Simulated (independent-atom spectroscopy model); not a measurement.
# Angle-resolved photoemission from 0.58 nm MgO on Si

Simulated: angle-resolved photoelectron peak ratio of a uniform film on a substrate, with effective attenuation lengths from TPP-2M inelastic mean free paths (nominal band gaps) corrected for elastic scattering by the single-scattering albedo, Dirac-Hartree-Slater cross sections, magic-angle geometry in the dipole approximation. Angles are from the surface normal. Film MgO (3.4 g/cm³) on Si (2.33 g/cm³), photon energy 1253.6 eV, peaks O 1s (film) and Si 2s (substrate).

Attenuation lengths: 1.63 nm for the film peak in the film, 2.34 nm for the substrate peak in the film and 2.33 nm in the substrate.

The ratio is R = R∞·[1 − exp(−d/(L_f cos θ))]/exp(−d/(L_s cos θ)), with L_f and L_s the first two lengths and R∞ = 2.349 the ratio of the bulk signals, which holds the third.

| emission angle (°) | film/substrate ratio |
| --- | --- |
| 0 | 0.902 |
| 10 | 0.917 |
| 20 | 0.965 |
| 30 | 1.05 |
| 40 | 1.21 |
| 45 | 1.32 |
| 50 | 1.47 |
| 55 | 1.67 |
